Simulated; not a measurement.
The relaxed structure here is a generated cell of Hf: the first start was made by placing the elements on the sites of a structure type, and the end was not matched to a known phase here, so it may be hypothetical. Known forms of Hf include space group No. 194.

A relaxed structure of Hf. Computed with r2SCAN (plane waves to 500 eV, PAW, scalar-relativistic).

```
CELL_PARAMETERS angstrom
     -2.75914     2.75914     1.50163
      2.75914    -2.75914     1.50163
      2.75914     2.75914    -1.50163
ATOMIC_POSITIONS crystal
  Hf 0.75000 0.25000 0.50000
  Hf 0.00000 0.00000 0.00000
```

Find the space group and the Wyckoff positions (tolerance 0.01 Å).

Space group I4₁/amd, origin choice 1 (No. 141); a = b = 5.5183 Å, c = 3.0033 Å, α = β = γ = 90.00°

```
atom  site  symmetry       x       y       z
----  ----  --------  ------  ------  ------
Hf      4a      -4m2  0.0000  0.0000  0.0000
```

This is the AFLOW prototype A_tI4_141_a (A5, as in Sn).

Give the shortest distances between elements (the closest pairs, up to four, under 3.6 Å).

Hf–Hf 2.86 Å.

The volume per atom is 22.86 Å³ and the band gap comes out as zero (metallic). The density of states at the Fermi level comes out as about 0.98 states/eV/atom (0.05 eV Fermi–Dirac broadening, 18×18×18 k-mesh).

No spin polarisation in the result.

The run could not lose the symmetry of its start: the end is stationary, and may be a saddle point rather than a minimum.

All atoms sit on sites fixed by symmetry, so only the cell could relax.
